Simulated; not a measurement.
Data:

MgZnO2:
```
CELL_PARAMETERS angstrom
      3.26540     0.00000     0.00000
     -1.63270     2.82792     0.00000
      0.00000     0.00000     5.12396
ATOMIC_POSITIONS crystal
  Mg 0.33333 0.66667 0.49608
  Zn 0.66667 0.33333 0.00279
  O  0.33333 0.66667 0.88469
  O  0.66667 0.33333 0.38843
```

This is the PBEsol-relaxed structure.

### Question
All from DFT-PBEsol with PAW potentials, unless another level is named. Estimate the electronic dielectric constant ε∞ (DFPT).

### Answer
3.86 (xx = yy), 3.81 (zz).

### Question
Predict the largest static χ(2) component.

### Answer
25 pm/V in magnitude (zzz, negative for the cell as oriented).

### Question
Next, the Born charges (a third of the trace)?

### Answer
Mg +1.88, Zn +2.03, O -2.05 to -1.85 e.

Space group P3m1. The first step of the workflow began from a Materials Project structure, measured or hypothetical; the Crystallography Open Database copy checked does not list it. With Mg and Zn taken as one species the cell has the higher symmetry P6_3mc, so it may be an ordered model of a mixed-site phase. Whether it is the stable phase at ambient conditions was not checked. Symmetry was held in the PBEsol relaxation; of distortions, only those at the zone centre were tested.

Potentials: the later of the program's two PAW sets.
